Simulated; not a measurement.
## Property card for two-dimensional Pd

Pd:
```xyz
2
Lattice="2.6654 0.0000 0.0000 -1.3327 2.3083 0.0000 0.0000 0.0000 31.0000" Properties=species:S:1:pos:R:3 pbc="T T F"
Pd     0.0000     1.5389    14.3362
Pd     1.3327     0.7694    16.6638
```
The run is spin-polarised; directions of the spins, atom by atom: up up.
Free-standing layer in the xy plane with vacuum along z and no interaction between images.

Method: DFT-r²SCAN+D4 with PAW potentials. Lattice and atoms are relaxed at this level; other levels are named.

Structure:

| Property | Value |
|---|---|
| In-plane lattice | a = 2.665 Å |
| Distance between the outermost nuclei | 2.33 Å |

Electronic structure:

| Property | Value |
|---|---|
| Electronic character | metallic |
| Work function | 5.24 eV |

Magnetism:

| Property | Value |
|---|---|
| Magnetic order | ferromagnetic |
| Net moment | 0.26 μB per atom |

Space group P-3m1 (two close-packed layers, stacked with an offset). The layer was typed in or built on a layer type; whether it exists free-standing was not checked. The r²SCAN+D4 relaxation kept the symmetry of its start; its stability against distortions is not shown here. Spin order of the final state: ferromagnetic, the only order run, not a proven ground state. The moment is sensitive to the settings and to small changes of geometry: 0.26 μB per atom is for a 30×30 k-mesh and 0.1 eV Gaussian smearing, while an 18×18 mesh with 0.05 eV, at a slightly larger lattice constant, gave about 0.34 μB. Other orbital occupations within this spin state were not tried. The pairwise dispersion correction was not fitted to metals.

Potentials: the later of the program's two PAW sets.
